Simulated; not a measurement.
# CmGe (space group Fm-3m, from a cell of ThGe)

The computed numbers are results of PBE+U (U_eff = 4 eV on Cm 5f), scalar-relativistic (collinear spin) in a plane-wave PAW code at 420 eV, 3×3×3 k-mesh, Gaussian smearing of 0.05 eV; PAW files: the program's generated set soft_2.

```xyz
16
Lattice="0.0000 6.0108 6.0108 6.0108 0.0000 6.0108 6.0108 6.0108 0.0000" Properties=species:S:1:pos:R:3 pbc="T T T"
Cm    3.0054    3.0054    3.0054
Ge    0.0000    0.0000    0.0000
Cm    6.0108    6.0108    3.0054
Ge    3.0054    3.0054    0.0000
Cm    6.0108    3.0054    6.0108
Ge    3.0054    0.0000    3.0054
Cm    9.0161    6.0108    6.0108
Ge    6.0108    3.0054    3.0054
Cm    3.0054    6.0108    6.0108
Ge    0.0000    3.0054    3.0054
Cm    6.0108    9.0161    6.0108
Ge    3.0054    6.0108    3.0054
Cm    6.0108    6.0108    9.0161
Ge    3.0054    3.0054    6.0108
Cm    9.0161    9.0161    9.0161
Ge    6.0108    6.0108    6.0108
```

The structure was built from a prototype; whether the compound forms in it isn't claimed.

Starting moments: Cm 7.6 μB on each such atom, all parallel.

The run ends ferromagnetic, with site spin moments Cm 6.87; Ge -0.06 μB.

The cell above (space group Fm-3m at a tolerance of 0.05 Å) comes from a relaxation within its symmetry on a finer mesh. All atoms were then moved at random (spread 0.10 Å) and the cell was relaxed without symmetry at fixed volume.

Question: Does the structure survive?

Answer: It returns: the energy ends within 0.1 meV/atom of the undisturbed cell and space group Fm-3m is found again (tolerance 0.05 Å). The test covers only distortions that fit this cell.

These numbers lack spin–orbit coupling. The program warned that another magnetic order may lie lower. Site moments are of spin, integrated over atomic spheres. No antiparallel order was tried. The k-mesh is coarse, so small energy differences aren't converged.

Wall time of the runs with 16 atoms in the input, where recorded: PBE+U single point, 80 s; PBE+U fixed-volume relaxation, 33 min. They ran on 2 threads of Arm Neoverse N1. Launch command: `dft run input.yaml --threads 2 --pin off --max-ram 3072MiB --backend cpu --events-out ev --progress --plain --runs-dir out`. This isn't a like-for-like benchmark. The hosts were shared, and the program was a development build.
